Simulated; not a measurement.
Relaxed Nb$_{2}$C (space group Pnma):

```yaml
crystal:
  lattice:
    - [10.80933, 0.00000, 0.00000]
    - [0.00000, 3.05695, 0.00000]
    - [0.00000, 0.00000, 4.91748]
  atoms:
    - { symbol: Nb, position: [0.29601, 0.75000, 0.73587] }
    - { symbol: Nb, position: [0.70399, 0.25000, 0.26413] }
    - { symbol: Nb, position: [0.20399, 0.25000, 0.23587] }
    - { symbol: Nb, position: [0.79601, 0.75000, 0.76413] }
    - { symbol: Nb, position: [0.54503, 0.25000, 0.75369] }
    - { symbol: Nb, position: [0.45497, 0.75000, 0.24631] }
    - { symbol: Nb, position: [0.95497, 0.75000, 0.25369] }
    - { symbol: Nb, position: [0.04503, 0.25000, 0.74631] }
    - { symbol: C, position: [0.37525, 0.25000, 0.99143] }
    - { symbol: C, position: [0.62475, 0.75000, 0.00857] }
    - { symbol: C, position: [0.12475, 0.75000, 0.49143] }
    - { symbol: C, position: [0.87525, 0.25000, 0.50857] }
```

The atoms are displaced by Q × the pattern below (from a DFPT mode at Γ, largest move 1; Q in Å), at fixed cell.

| atom | x | y | z |
|---|---|---|---|
| Nb1 | 0.769 | 0.000 | 0.639 |
| Nb2 | 0.769 | 0.000 | 0.639 |
| Nb3 | 0.769 | 0.000 | -0.639 |
| Nb4 | 0.769 | 0.000 | -0.639 |
| Nb5 | -0.802 | 0.000 | -0.264 |
| Nb6 | -0.802 | 0.000 | -0.264 |
| Nb7 | -0.802 | 0.000 | 0.264 |
| Nb8 | -0.802 | 0.000 | 0.264 |
| C9 | 0.254 | 0.000 | -0.022 |
| C10 | 0.254 | 0.000 | -0.022 |
| C11 | 0.254 | 0.000 | 0.022 |
| C12 | 0.254 | 0.000 | 0.022 |

Computed with LDA (plane waves to 420 eV, PAW, scalar-relativistic). k mesh 4×12×8 (Γ-centred), Fermi-Dirac smearing 0.05 eV. The energy includes the smearing's −TS. With partly filled bands, energies and forces of such displacements shift with the k mesh and the smearing. Nb2C is run without spin polarisation. Nb2C was relaxed with its symmetry unable to fall. This structure of Nb2C comes from the Materials Project and wasn't matched to a measured cell, so whether it has been observed is unchecked. The zero of ΔE is the undisplaced structure. The last digit holds for this mesh only.

```tsv
Q (Å)	ΔE (meV/cell)
-0.180	3408.5
-0.150	2389.1
-0.120	withheld
-0.090	871.7
-0.060	388.7
-0.030	97.3
0.000	0.0
0.030	97.3
0.060	388.7
0.090	871.7
0.120	withheld
0.150	2389.1
0.180	3408.5
```

**Question.** Fit an even polynomial form (powers 2, 4, 6) to the given rows and predict ΔE at Q = -0.120.

**Answer.** Least squares on the 11 given rows: ΔE = (108400)·Q² + (-96220)·Q⁴ + (-57380)·Q⁶, in meV/cell with Q in Å; root-mean-square residual 0.40 meV/cell. At -0.120 the fit gives 1540.8 meV/cell; the calculation gives 1541.4 meV/cell, so the interpolation is off by -0.6 (-0.0 %). The quadratic term alone would give 1561.0 meV/cell.

(A displaced cell: forces are minus the slopes of the energy, force constants its curvatures, and phonons follow from these.)
